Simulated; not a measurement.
BeS:
```xyz
2
Lattice="0.0000 2.3981 2.3981 2.3981 0.0000 2.3981 2.3981 2.3981 0.0000" Properties=species:S:1:pos:R:3 pbc="T T T"
Be     0.0000     0.0000     0.0000
S      1.1990     1.1990     1.1990
```

Relaxed with LDA. Special points in fractions of this cell's reciprocal vectors: Γ (0.000, 0.000, 0.000); X (0.500, 0.000, 0.500); U (0.625, 0.250, 0.625); K (0.375, 0.375, 0.750); L (0.500, 0.500, 0.500); W (0.500, 0.250, 0.750).

Question: List the band energies nearest the valence-band maximum at these points for the unnamed program at the LDA level (PAW).

Answer: In eV from the valence-band maximum; about four levels below and three above (degenerate sets whole), none deeper than 8.9 eV; points with the same levels are listed once.

```tsv
k	below	above
Γ	0.00 0.00 0.00	5.50 5.50 5.50
X	-5.21 -2.79 -2.79	2.83 4.75 12.81 12.81
U	-4.72 -4.35 -2.32	4.14 7.40 10.53
L	-6.06 -1.09 -1.09	5.46 6.40 6.40
W	-4.37 -4.11 -3.57	6.33 7.87 8.37
```

Space group F-43m (zinc blende). The LDA relaxation kept the symmetry of its start.

Potentials: the earlier of the program's two PAW sets. The files were generated under PBE; for other functionals the program regenerates the frozen cores, and for LDA and PBEsol the local potential too.
